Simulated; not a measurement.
Co$_{2}$N in space group Pnnm (No. 58; Co on 4g, N on 2a) under volume change, plane-wave PAW PBE, shape and atoms relaxed at each volume.

```tsv
V (Å³/atom)	E − E(relaxed) (meV/atom)	P (GPa)
8.339	68.2	29.12
8.614	28.4	17.63
8.888	6.6	8.00
9.163	0.0	0.00
9.438	___	___
9.713	___	___
9.988	47.1	-17.14
```

**Question.** Some entries are withheld; supply them.

**Answer.** 
- 9.438, E − E(relaxed) (meV/atom): 5.8
- 9.438, P (GPa): -6.57
- 9.713, E − E(relaxed) (meV/atom): 22.0
- 9.713, P (GPa): -12.11

**Question.** What does a third-order Birch–Murnaghan fit give for V₀, B₀ and B′?

**Answer.** V₀ = 9.17 Å³/atom, B₀ = 244 GPa, B′ = 4.9.

The workflow started from an entry of the Crystallography Open Database (COD). Its standing as an ambient phase is unchecked. The cell was relaxed with PBE under the symmetry of its start; whether a distortion lowers the energy is not shown. The workflow began spin-polarised and lost its moments.

Potentials: the later of the program's two PAW sets.
